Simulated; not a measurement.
Cu:
```xyz
1
Lattice="0.0000 1.7816 1.7816 1.7816 0.0000 1.7816 1.7816 1.7816 0.0000" Properties=species:S:1:pos:R:3 pbc="T T T"
Cu     0.0000     0.0000     0.0000
```

Relaxed with PBEsol. Special points in fractions of this cell's reciprocal vectors: Γ (0.000, 0.000, 0.000); X (0.500, 0.000, 0.500); U (0.625, 0.250, 0.625); K (0.375, 0.375, 0.750); L (0.500, 0.500, 0.500); W (0.500, 0.250, 0.750).

Question: List the band energies nearest the Fermi level at these points for plane-wave PAW PBEsol.

Answer: In eV from the Fermi level; about four levels below and at most one above (degenerate sets whole), none deeper than 8.9 eV; … stands for higher levels left out; points with the same levels are listed once.

```tsv
k	below	above
Γ	-3.11 -3.11 -3.11 -2.21 -2.21	…
X	-4.62 -1.61 -1.44 -1.44	1.41 …
U	-4.25 -2.85 -2.07 -1.65	4.42 …
L	-3.14 -3.14 -1.59 -1.59 -1.19	…
W	-3.67 -3.67 -2.26 -1.44	…
```

Space group Fm-3m (fcc (Cu type)). Symmetry was held in the PBEsol relaxation. No spin polarisation was allowed.

Potentials: the earlier of the program's two PAW sets. The files were generated under PBE; for other functionals the program regenerates the frozen cores, and for LDA and PBEsol the local potential too.
